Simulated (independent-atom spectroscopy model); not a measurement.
Model calculation of the specular X-ray reflectivity by Parratt recursion with Névot-Croce roughness and Henke factors; no beam divergence or background; θ is the grazing angle of incidence, not 2θ. Photon energy 10000 eV (λ = 1.2398 Å).

Q: A film of Si₃N₄ lies on InP (density 4.81 g/cm³, roughness 0.59 nm). What thickness, density and surface roughness give this curve?

```
θ (°)  log₁₀ R
 0.07     0.00
 0.09     0.00
 0.11    -0.01
 0.13    -0.01
 0.15    -0.01
 0.17    -0.01
 0.19    -0.03
 0.21    -0.18
 0.23    -0.20
 0.25    -0.87
 0.27    -1.96
 0.29    -1.23
 0.31    -1.37
 0.33    -2.00
 0.35    -2.83
 0.37    -2.05
 0.39    -1.92
 0.41    -2.16
 0.43    -2.81
 0.45    -3.13
 0.47    -2.56
 0.49    -2.45
 0.51    -2.64
 0.53    -3.20
 0.55    -3.63
 0.57    -3.06
 0.59    -2.88
 0.61    -2.99
 0.63    -3.42
 0.65    -4.09
 0.67    -3.59
 0.69    -3.29
 0.71    -3.30
 0.73    -3.60
 0.75    -4.26
 0.77    -4.17
 0.79    -3.72
 0.81    -3.61
 0.83    -3.79
 0.85    -4.28
 0.87    -4.77
 0.89    -4.20
 0.91    -3.96
 0.93    -4.00
 0.95    -4.33
 0.97    -5.03
 0.99    -4.78
 1.01    -4.35
 1.03    -4.26
 1.05    -4.45
 1.07    -4.97
 1.09    -5.44
 1.11    -4.83
 1.13    -4.58
 1.15    -4.63
 1.17    -4.96
 1.19    -5.69
 1.21    -5.43
 1.23    -4.98
 1.25    -4.88
```

A: The curve was made with thickness 31.7 nm, density 2.89 g/cm³ and roughness 0.65 nm. In a fit the fringe spacing fixes the thickness, the fringe contrast the density (the film is lighter than the substrate, whose critical angle can dominate), and the decay at high angle the roughness. Three successive clear minima on this grid, from 0.97° to 1.19°, give λ/(2Δsin θ) ≈ 32 nm without a refraction correction.
